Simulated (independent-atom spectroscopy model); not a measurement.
# Microprobe k-ratios of Li₂Ni₂BiO₆

Material: Li₂Ni₂BiO₆, density 5.78 g/cm³ (from a DFT-relaxed cell). Simulated microprobe data: single-scattering Monte Carlo (8000 tracks, Dirac elastic cross sections, Joy-Luo stopping), k-ratios against notional pure-element standards, absorption on the way out, no fluorescence or Coster-Kronig feeding. H to Be give no line. Absorption of lines under 1 keV comes from tables that are poor there, so their k-ratios are uncertain by tens of per cent; lines near an edge of the matrix are ill-defined too.

Beam 20 keV at normal incidence, take-off angle 52.5°.

```csv
line,mass share (%),k-ratio,k / mass fraction,escaping fraction,mean depth (nm)
Ni Kα,26.9,0.275,1.02,0.96,380
Bi Mα,47.9,0.403,0.84,0.76,480
O Kα,22.0,0.0938,0.43,0.20,520
```

Run: 0.83 s of CPU time on 1 thread of Intel(R) Xeon(R) Processor @ 2.60GHz (shared host), peak memory 0.87 GiB. The time includes the standards where they had not yet been cached.
